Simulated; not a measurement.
LiTaO$_{3}$ (LiNbO3 type, space group R3c)

```yaml
crystal:
  lattice:
    - [2.59549, 1.49851, 4.63811]
    - [-2.59549, 1.49851, 4.63811]
    - [0.00000, -2.99701, 4.63811]
  atoms:
    - { symbol: Li, position: [0.70591, 0.70591, 0.70591] }
    - { symbol: Li, position: [0.20591, 0.20591, 0.20591] }
    - { symbol: Ta, position: [0.98792, 0.98792, 0.98792] }
    - { symbol: Ta, position: [0.48792, 0.48792, 0.48792] }
    - { symbol: O, position: [0.62570, 0.86899, 0.26119] }
    - { symbol: O, position: [0.86899, 0.26119, 0.62570] }
    - { symbol: O, position: [0.26119, 0.62570, 0.86899] }
    - { symbol: O, position: [0.76119, 0.36899, 0.12570] }
    - { symbol: O, position: [0.36899, 0.12570, 0.76119] }
    - { symbol: O, position: [0.12570, 0.76119, 0.36899] }
```

A phonon eigenvector at Γ is frozen into this cell: atom i moves by Q times the vector below, so Q is the largest atomic displacement, in Å. The cell is held.

```csv
atom,x,y,z
Li1,0.000,0.000,1.000
Li2,0.000,0.000,1.000
Ta3,0.000,0.000,0.212
Ta4,0.000,0.000,0.212
O5,0.048,0.258,-0.944
O6,0.199,-0.170,-0.944
O7,-0.247,-0.088,-0.944
O8,-0.199,-0.170,-0.944
O9,-0.048,0.258,-0.944
O10,0.247,-0.088,-0.944
```

Method: PBE (plane waves to 420 eV, PAW, scalar-relativistic). k mesh 8×8×8 (Γ-centred), Fermi-Dirac smearing 0.05 eV. Energies are smeared free energies. LiTaO3 is run without spin polarisation. LiTaO3 was relaxed with its symmetry unable to fall. Spin-orbit coupling is left out, though Ta is heavy. The PAW data are the program's earlier set. The zero of ΔE is the undisplaced structure.

```csv
Q (Å),ΔE (meV/cell)
-0.2800,1233
-0.2333,797
-0.1867,471
-0.1400,242
-0.0933,97
-0.0467,22
0.0000,0
0.0467,17
0.0933,56
0.1400,withheld
0.1867,153
0.2333,196
0.2800,235
```

Fit a polynomial form (powers 2, 3, 4) to the given rows and predict ΔE at Q = 0.1400.

Least squares on the 12 given rows: ΔE = (8680)·Q² + (-23070)·Q³ + (8593)·Q⁴, in meV/cell with Q in Å; root-mean-square residual 5.9 meV/cell. At 0.1400 the fit gives 110 meV/cell; the calculation gives 105 meV/cell, so the interpolation is off by 5 (+4.8 %). The quadratic term alone would give 170 meV/cell.

(A displaced cell: forces are minus the slopes of the energy, force constants its curvatures, and phonons follow from these.)
